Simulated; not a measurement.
YOF:
Space group R-3m, hexagonal axes (No. 166); a = 3.8196 Å, b = 3.8196 Å, c = 19.1075 Å, α = 90.00°, β = 90.00°, γ = 120.00°

```csv
atom,site,symmetry,x,y,z
Y,6c,3m,0.0000,0.0000,0.2408
F,6c,3m,0.0000,0.0000,0.3701
O,6c,3m,0.0000,0.0000,0.1218
```
(The calculation used a cell of 6 atoms; values per cell refer to that cell.)

Relaxed at zero pressure with DFT-PBE with PAW potentials.

**Question.** The volume is raised by 9 % and shape and atoms relax at that volume. What pressure results, and how do the axes share the change?

**Answer.** -7.4 GPa; a 1.4 %, b 1.4 %, c 6.0 %; the energy rises by 34 meV/atom.

**Question.** The gap sampled on the k-mesh is 4.98 eV before. And after?

**Answer.** 4.91 eV.

**Question.** Give the new structure.

**Answer.** 
Space group R-3m, hexagonal axes (No. 166); a = b = 3.8731 Å, c = 20.2556 Å, α = β = 90.00°, γ = 120.00°

```
atom  site  symmetry       x       y       z
----  ----  --------  ------  ------  ------
Y       6c        3m  0.0000  0.0000  0.2374
F       6c        3m  0.0000  0.0000  0.3749
O       6c        3m  0.0000  0.0000  0.1246
```

The phase is kept; no other phase was compared at this pressure.

The workflow started from an entry of the Crystallography Open Database (COD). Whether it is the stable phase at ambient conditions was not checked. The PBE relaxation kept the symmetry of its start; its stability against distortions is not shown here. The run is not spin-polarised. Scalar-relativistic: spin–orbit coupling is off unless named, which matters more the heavier the elements.

Potentials: the later of the program's two PAW sets.
